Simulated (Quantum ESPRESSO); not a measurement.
**Electric field gradients in H2O (changed cell)**

```
CELL_PARAMETERS angstrom
     -2.33633     2.33633     3.34154
      2.33633    -2.33633     3.34154
      2.33633     2.33633    -3.34154
ATOMIC_POSITIONS crystal
  H  0.67540 0.84426 0.16886
  H  0.59426 0.92540 0.66886
  H  0.67540 0.50654 0.83114
  H  0.25654 0.92540 0.33114
  H  0.07460 0.74346 0.66886
  H  0.15574 0.32460 0.83114
  H  0.07460 0.40574 0.33114
  H  0.49346 0.32460 0.16886
  O  0.76486 0.76486 0.00000
  O  0.51486 0.01486 0.50000
  O  0.98514 0.48514 0.50000
  O  0.23514 0.23514 0.00000
```
The cell was made here from a computed Materials Project entry: strained by -1 % along the unique axis and by +0.5 % across it, atoms relaxed (PBE without dispersion, pw.x of a modified build of Quantum ESPRESSO, symmetry kept). The parent is H2O in I4₁/amd; whether this form has been observed was not checked. Stability against distortions was not tested.

Convention: |Vzz| is the largest principal value, η_Q = (Vxx − Vyy)/Vzz, |C_Q| = |eQVzz/h|. Cores are frozen. Against all-electron runs on small test molecules, this scheme's |Vzz| missed by −3 to +1 % on H, −2 to +6 % on O.

Quadrupole moments taken as inputs (sizes, barn, from the tables of PySCF and pymatgen): ²H 0.00286, ¹⁷O 0.0256.

Task: What do the calculations give at each independent site (field gradients by a PBE PAW density (pw.x of Quantum ESPRESSO, JTH datasets) with the all-electron reconstruction of Petrilli and co-workers, 30 Ha, k-mesh 7×7×7 through Γ)?

Result: 
```tsv
site	site symmetry	Vzz (10²¹ V/m²)	η_Q	∣C_Q∣ (MHz)
H (atoms 1, 2, 3, 4, 5, 6, …)	m	3.25	0.11	0.22 (²H)
O (atoms 9, 10, 11, 12)	2mm	-12.45	0.87	7.71 (¹⁷O)
```
